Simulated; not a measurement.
A relaxation computed with an electronic-structure code, from input to last step.

```yaml
crystal:
  lattice:
    - [3.7439824871, 0.0, 0.0]
    - [0.0, -3.7439824871, 0.0]
    - [0.0, 0.0, -3.7439824871]
  atoms:
    - { symbol: Zn, position: [0.0, 0.5, 0.5] }
    - { symbol: Zn, position: [0.5, 0.0, 0.5] }
    - { symbol: Ni, position: [0.5, 0.5, 0.0], spin: 0.73 }
    - { symbol: Zn, position: [0.0, 0.0, 0.0] }
basis:
  ecutwfc: 420
kpoints:
  mp_grid: { grid: [12, 12, 12] }
hamiltonian:
  xc: pbesol
scf:
  occupations: { method: gaussian, width: 0.1 }
output:
  forces: true
  stress: true
  eigenvalues: true
  populations: true
magnetization:
  spin_polarized: true
relax:
  adjacent_minimum: "off"
  f_tol: 0.015
  max_steps: 60
  cell: { stress_tol: 0.15 }
```

```bash
dft run input.yaml --threads 1 --pin off --max-ram 2560MiB --backend cpu --events-out ev --progress --plain --runs-dir out
```

Level of theory: DFT PBEsol, scalar-relativistic, plane waves, PAW.

Of 5 frames 5 are shown, positions in Å and forces in eV/Å; the SCF threshold varies from step to step. Steps run on the plane waves of an earlier cell, with a Pulay correction in the pressure. The basis is chosen afresh for the last frame, the zero of the energies, and at times for earlier ones too; energy and pressure step there, also at an unchanged geometry.

```xyz
4
Lattice="3.7440 0.0000 0.0000 0.0000 -3.7440 0.0000 0.0000 0.0000 -3.7440" Properties=species:S:1:pos:R:3:forces:R:3 pbc="T T T" step=1 free_energy_over_end_meV_per_atom=14.94 pressure_GPa=-6.51
Zn    0.0000   -1.8720   -1.8720    0.0000    0.0000    0.0000
Zn    1.8720    0.0000   -1.8720    0.0000    0.0000    0.0000
Ni    1.8720   -1.8720    0.0000    0.0000    0.0000    0.0000
Zn    0.0000    0.0000    0.0000    0.0000    0.0000    0.0000
4
Lattice="3.6985 0.0000 0.0000 0.0000 -3.6985 0.0000 0.0000 0.0000 -3.6985" Properties=species:S:1:pos:R:3:forces:R:3 pbc="T T T" step=2 free_energy_over_end_meV_per_atom=1.39 pressure_GPa=-2.34
Zn    0.0000   -1.8493   -1.8493    0.0000    0.0000    0.0000
Zn    1.8493    0.0000   -1.8493    0.0000    0.0000    0.0000
Ni    1.8493   -1.8493    0.0000    0.0000    0.0000    0.0000
Zn    0.0000    0.0000    0.0000    0.0000    0.0000    0.0000
4
Lattice="3.6739 0.0000 0.0000 0.0000 -3.6739 0.0000 0.0000 0.0000 -3.6739" Properties=species:S:1:pos:R:3:forces:R:3 pbc="T T T" step=3 free_energy_over_end_meV_per_atom=-0.41 pressure_GPa=0.28
Zn    0.0000   -1.8369   -1.8369    0.0000    0.0000    0.0000
Zn    1.8369    0.0000   -1.8369    0.0000    0.0000    0.0000
Ni    1.8369   -1.8369    0.0000    0.0000    0.0000    0.0000
Zn    0.0000    0.0000    0.0000    0.0000    0.0000    0.0000
4
Lattice="3.6764 0.0000 0.0000 0.0000 -3.6764 0.0000 0.0000 0.0000 -3.6764" Properties=species:S:1:pos:R:3:forces:R:3 pbc="T T T" step=4 free_energy_over_end_meV_per_atom=-0.42 pressure_GPa=0.00
Zn    0.0000   -1.8382   -1.8382    0.0000    0.0000    0.0000
Zn    1.8382    0.0000   -1.8382    0.0000    0.0000    0.0000
Ni    1.8382   -1.8382    0.0000    0.0000    0.0000    0.0000
Zn    0.0000    0.0000    0.0000    0.0000    0.0000    0.0000
4
Lattice="3.6764 0.0000 0.0000 0.0000 -3.6764 0.0000 0.0000 0.0000 -3.6764" Properties=species:S:1:pos:R:3:forces:R:3 pbc="T T T" step=5 free_energy_over_end_meV_per_atom=0.00 pressure_GPa=0.01
Zn    0.0000   -1.8382   -1.8382    0.0000    0.0000    0.0000
Zn    1.8382    0.0000   -1.8382    0.0000    0.0000    0.0000
Ni    1.8382   -1.8382    0.0000    0.0000    0.0000    0.0000
Zn    0.0000    0.0000    0.0000    0.0000    0.0000    0.0000
```

The run took 110 s on 1 thread of Arm Neoverse V2 (shared host), peak memory 0.51 GiB.